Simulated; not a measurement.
**CrB-type RaSe**

Method: PBEsol, scalar-relativistic; no spin polarisation; PAW, 600 eV, Γ-centred 6×6×6 mesh, 0.05 eV Gaussian smearing; PAW files: the program's generated set soft_2.

```
Ra Se
1.0
     2.15105   -6.25487    0.00000
     2.15105    6.25487    0.00000
     0.00000    0.00000    5.21406
Ra Se
2 2
Cartesian
  2.1510 -4.7774 1.3035
  2.1510 4.7774 3.9105
  2.1510 -1.4897 1.3035
  2.1510 1.4897 3.9105
```

This is a trial structure: the heavier alkaline earths' oxides and chalcogenides take the rock-salt structure.

Cell and atoms are those of this level's equilibrium.

The cell has space group Cmcm (read at 0.01 Å). In it the stress is -0.06, 0.03, 0.00, 0.00, 0.00, 0.00 GPa, so the shape isn't fully relaxed, and the largest force component 0.002 eV/Å. Each change below starts from this cell, without further relaxation. Stress is in GPa, positive in compression, in the order xx, yy, zz, yz, xz, xy; energies are counted from the cell above.

Task: What happens when atom 4 (Se) is moved by 0.12 Å along x?

Result: The energy changes by 13.2 meV per cell, and the force on it along the shift is -0.221 eV/Å (−F/u = 1.84 eV/Å²). Stress: -0.02, 0.06, 0.13, 0.00, 0.00, -0.04. The gap on the mesh goes from 1.91 eV to 1.95 eV.
```
atom  Fx (eV/Å)      Fy     Fz
 Ra1      0.174   0.000  0.000
 Ra2      0.037  -0.013  0.000
 Se3      0.010   0.003  0.000
 Se4     -0.221   0.010  0.000
```
In a harmonic crystal the energy would rise by −½F·u = ½ × 1.84 × 0.12² eV = 13.3 meV, which matches.

Task: What stress follows from an engineering strain of 1 % in yy, atoms carried along?

Result: -0.12, -0.63, -0.25, 0.00, 0.00, 0.00 GPa; the energy changes by 2.7 meV per cell. The gap on the mesh goes from 1.91 eV to 1.93 eV.
```tsv
atom	Fx (eV/Å)	Fy	Fz
Ra1	0.000	0.037	0.000
Ra2	0.000	-0.037	0.000
Se3	0.000	-0.023	0.000
Se4	0.000	0.023	0.000
```
The change of the stress over the strain gives a clamped-atom stiffness of about 67 GPa for this component, a secant value that lies under the elastic constant in tension and over it in compression, by several per cent for each per cent of strain.
In a harmonic crystal the energy would rise by V(½Cε² − σ₀ε), with σ₀ the stress of the unstrained cell, = 2.6 meV, which matches.

Kohn–Sham gaps of semilocal functionals lie under measured ones, often by a third or more. Spin–orbit coupling, which matters for such heavy elements, is left out.

Cost: 3 timed runs behind this (PBEsol single point; inputs of 4 atoms) took 6.3 to 26 s of wall time each, on 4 threads of Intel Xeon 6975P-C (Granite Rapids). Launch command: `dft run input.yaml --threads 4 --pin off --max-ram 4096MiB --backend cpu --events-out ev --progress --plain --runs-dir out`. The hosts were shared, so the times are rough. The program was a development build.
